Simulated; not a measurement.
C₂H:
```
C2H
1.0
    2.53079     0.00000     0.00000
   -1.26539     2.19173     0.00000
    0.00000     0.00000    36.00000
C H
4 2
Cartesian
  1.26539   0.73058  16.73383
  0.00000   0.00000  17.22037
  0.00000   0.00000  18.77963
  0.00000   1.46115  19.26617
  1.26539   0.73058  15.62511
  0.00000   1.46115  20.37489
```
Free-standing layer in the xy plane with vacuum along z and no interaction between images.

Relaxed with PBE. Independent particles, no excitons; A = (ω/c) L ε₂ for a thin sheet at normal incidence, 0.1 eV broadening.

Problem. Tabulate the absorbance from plane-wave PAW PBE.

Solution. 

```csv
E (eV),A xx (%)
0.2,0.0
0.4,0.0
0.6,0.0
0.8,0.0
1.0,0.0
1.2,0.0
1.4,0.0
1.6,0.0
1.8,0.0
2.0,0.0
2.2,0.0
2.4,0.0
2.6,0.0
2.8,0.0
3.0,0.0
3.2,0.1
3.4,0.0
3.6,0.0
3.8,0.0
4.0,0.1
4.2,0.1
4.4,0.1
4.6,0.1
4.8,0.1
5.0,0.2
5.2,0.2
5.4,0.3
5.6,0.5
5.8,0.9
6.0,1.3
6.2,1.7
6.4,2.0
6.6,2.2
6.8,2.4
7.0,2.6
7.2,2.8
7.4,3.0
7.6,8.0
7.8,9.9
8.0,9.2
```

Space group P-3m1 (diamond (111) sheet of 2 bilayers). The layer was typed in or built on a layer type; whether it exists free-standing was not checked. The PBE relaxation kept the symmetry of its start; its stability against distortions is not shown here.

Potentials: the later of the program's two PAW sets.
